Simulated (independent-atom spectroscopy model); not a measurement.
X-ray reflectivity of In / HfN / AlAs / Si

Model calculation of the specular X-ray reflectivity by Parratt recursion with Névot-Croce roughness and Henke factors; no beam divergence or background; θ is the grazing angle of incidence, not 2θ. Photon energy 8047.8 eV; layers from the top.

```
layer  density (g/cm³)  thickness (nm)  roughness of its top (nm)
   In             6.22            12.3                        0.1
  HfN            12.12              30                       0.82
 AlAs             3.64            33.3                       0.55
   Si             2.33       substrate                       0.28
```

(θ (°), log₁₀ R): (0.060, -0.02), (0.070, -0.02), (0.080, -0.02), (0.090, -0.02), (0.100, -0.03), (0.110, -0.03), (0.120, -0.03), (0.130, -0.04), (0.140, -0.04), (0.150, -0.04), (0.160, -0.05), (0.170, -0.05), (0.180, -0.05), (0.190, -0.06), (0.200, -0.06), (0.210, -0.07), (0.220, -0.07), (0.230, -0.08), (0.240, -0.09), (0.250, -0.09), (0.260, -0.10), (0.270, -0.11), (0.280, -0.12), (0.290, -0.13), (0.300, -0.15), (0.310, -0.16), (0.320, -0.18), (0.330, -0.21), (0.340, -0.24), (0.350, -0.29), (0.360, -0.35), (0.370, -0.44), (0.380, -0.58), (0.390, -0.79), (0.400, -1.10), (0.410, -1.29), (0.420, -1.06), (0.430, -0.82), (0.440, -0.72), (0.450, -0.75), (0.460, -0.88), (0.470, -0.92), (0.480, -0.85), (0.490, -0.85), (0.500, -0.97), (0.510, -1.19), (0.520, -1.43), (0.530, -1.51), (0.540, -1.44), (0.550, -1.38)

The reflectivity stays below one half from 0.36° on. Away from its ends the grid shows 3 minima deeper than 0.02 in log₁₀ R, and log₁₀ R is -1.4 at 0.55°.
